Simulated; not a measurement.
According to the unnamed program at the r²SCAN level (PAW), C in the cubic phase (Fd-3m; C on 8b, C on 32e) relaxes to a = 9.588 Å. C on 8b has 4 nearest neighbours from 1.48 Å (tetrahedral).

It is gapped at this level: 5.12 eV (smallest direct gap 5.13 eV). The valence maximum lies at L and the conduction minimum on the K–Γ line, 11 % of the way from K (12 equivalent valleys). The screened hybrid HSE06 puts the gap at 6.14 eV. The electron mass is 1.2, 3.0, 9.6 mₑ (principal values).

The bulk modulus is 87.3 GPa. The relaxed-ion elastic constants in GPa are C11 = 95.5, C12 = 83.5, C44 = 15.9. The elastic constants imply a Debye temperature near 416 K.

The start of the workflow was typed in or built on a structure type. Its sites differ from those of the usual phase in this space group: another stacking or structure type. The r²SCAN relaxation kept the symmetry of its start; its stability against distortions is not shown here.

Potentials: the earlier of the program's two PAW sets. The files were generated under PBE; for other functionals the program regenerates the frozen cores, and for LDA and PBEsol the local potential too.
